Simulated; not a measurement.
LiF (zinc blende, F-43m) under volume change, plane-wave PAW r²SCAN, scaled uniformly.

```json
[
 {"V (Å³/atom)": "8.972", "E − E(relaxed) (meV/atom)": "[?]", "P (GPa)": "[?]", "gap on the k-mesh (eV)": "[?]"},
 {"V (Å³/atom)": "9.268", "E − E(relaxed) (meV/atom)": "7.3", "P (GPa)": "4.15", "gap on the k-mesh (eV)": "9.04"},
 {"V (Å³/atom)": "9.564", "E − E(relaxed) (meV/atom)": "[?]", "P (GPa)": "[?]", "gap on the k-mesh (eV)": "[?]"},
 {"V (Å³/atom)": "9.860", "E − E(relaxed) (meV/atom)": "0.0", "P (GPa)": "0.02", "gap on the k-mesh (eV)": "8.67"},
 {"V (Å³/atom)": "10.155", "E − E(relaxed) (meV/atom)": "1.5", "P (GPa)": "-1.61", "gap on the k-mesh (eV)": "8.51"},
 {"V (Å³/atom)": "10.451", "E − E(relaxed) (meV/atom)": "5.8", "P (GPa)": "-3.01", "gap on the k-mesh (eV)": "8.35"},
 {"V (Å³/atom)": "10.747", "E − E(relaxed) (meV/atom)": "12.5", "P (GPa)": "-4.20", "gap on the k-mesh (eV)": "8.20"}
]
```

**Question.** Fill in the missing entries.

**Answer.** 
- 8.972, E − E(relaxed) (meV/atom): 17.3
- 8.972, P (GPa): 6.76
- 8.972, gap on the k-mesh (eV): 9.25
- 9.564, E − E(relaxed) (meV/atom): 1.8
- 9.564, P (GPa): 1.93
- 9.564, gap on the k-mesh (eV): 8.85

**Question.** What does a third-order Birch–Murnaghan fit give for V₀, B₀ and B′?

**Answer.** V₀ = 9.86 Å³/atom, B₀ = 58.6 GPa, B′ = 4.2.

**Question.** How does the gap respond to pressure near equilibrium?

**Answer.** dE_g/d ln V ≈ -5.8 eV, so dE_g/dP = −(dE_g/d ln V)/B₀ ≈ 99 meV/GPa (for the gap sampled on this mesh).

The start of the workflow was typed in or built on a structure type; neither database checked (COD, Materials Project) lists it. It is not the phase usual at ambient conditions (space group No. 225). Symmetry was held in the r²SCAN relaxation; its stability against distortions is not shown here.

Potentials: the earlier of the program's two PAW sets. The files were generated under PBE; for other functionals the program regenerates the frozen cores, and for LDA and PBEsol the local potential too.
